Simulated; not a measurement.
**ThGe**

Method: HSE06, scalar-relativistic; no spin polarisation; PAW, 420 eV, Γ-centred 6×6×6 mesh, 0.05 eV Gaussian smearing. The datasets are the program's generated set soft_2.

```
Th Ge
1.0
     0.00000    3.03518    3.03518
     3.03518    0.00000    3.03518
     3.03518    3.03518    0.00000
Th Ge
1 1
Direct
  0.50000 0.50000 0.50000
  0.00000 0.00000 0.00000
```

The chain of runs began from a cell as deposited in COD, expanded in volume.

The volume is at zero pressure for this level.

The cell has space group Fm-3m (read at 0.01 Å). In it the stress is 0.00, 0.00, 0.00, 0.00, 0.00, 0.00 GPa and the largest force component 0.000 eV/Å. Each change below starts from this cell, without further relaxation. Stress is in GPa, positive in compression, in the order xx, yy, zz, yz, xz, xy; energies are counted from the cell above and are free energies with the smearing's entropy, which match forces and stress in a metal.

Q: What happens when atom 1 (Th) is moved by 0.12 Å along z?

A: The energy changes by 35.5 meV per cell, and the force on it along the shift is -0.608 eV/Å (−F/u = 5.07 eV/Å²). Stress: -0.16, -0.16, 1.33, 0.00, 0.00, 0.00.
```
atom  Fx (eV/Å)     Fy      Fz
 Th1      0.000  0.000  -0.608
 Ge2      0.000  0.000   0.608
```
In a harmonic crystal the energy would rise by −½F·u = ½ × 5.07 × 0.12² eV = 36.5 meV, which matches.

Q: What stress follows from an engineering strain of -2 % in xz, atoms carried along?

A: 0.01, -0.01, 0.01, 0.00, 0.73, 0.00 GPa; the energy changes by 2.6 meV per cell.
The change of the stress over the strain gives a clamped-atom stiffness of about 36 GPa for this component.

For elements this heavy, spin–orbit coupling would shift levels and gaps; it isn't included here. Pressures of hybrids are less tightly converged. For a metal under a hybrid functional this mesh is coarse.

Cost: 3 timed runs behind this (HSE06 single point; inputs of 2 atoms) took 42 s to 3 min of wall time each, on 4 threads of Arm Neoverse V1. Launch command: `dft run input.yaml --threads 4 --pin off --max-ram 8192MiB --backend cpu --events-out ev --progress --plain --runs-dir out`. The hosts were shared with other jobs. The program was a development build.
